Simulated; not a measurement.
AlP in space group P6_222 (No. 180; Al on 3d, P on 3c), PBEsol (plane waves, PAW), all energies at zero smearing, with the estimated change up to a 700 eV cutoff added, with one set of potentials and settings (totals compare only within such a set). Cell of 6 atoms (3 Al, 3 P): -3796.189 eV.

```tsv
element	reference phase	E (eV/atom)
Al	Fm-3m, 1 atoms in the cell	-524.5512
P	Cmce, 4 atoms in the cell	-740.0363
```

Formation energy per atom, worked out: (-3796.189 − 3×(-524.5512) − 3×(-740.0363))/6 = -0.404 eV/atom (-39 kJ per mol of atoms), at 0 K, without zero-point energy or fitted corrections.

The start of the workflow was typed in or built on a structure type; neither database checked (COD, Materials Project) lists it. It is not the phase usual at ambient conditions (space group No. 216). The PBEsol relaxation kept the symmetry of its start; of distortions, only those at the zone centre were tested. The references are the lowest solids computed at this level, not always the standard phases.

Potentials: the earlier of the program's two PAW sets. The files were generated under PBE; for other functionals the program regenerates the frozen cores, and for LDA and PBEsol the local potential too.
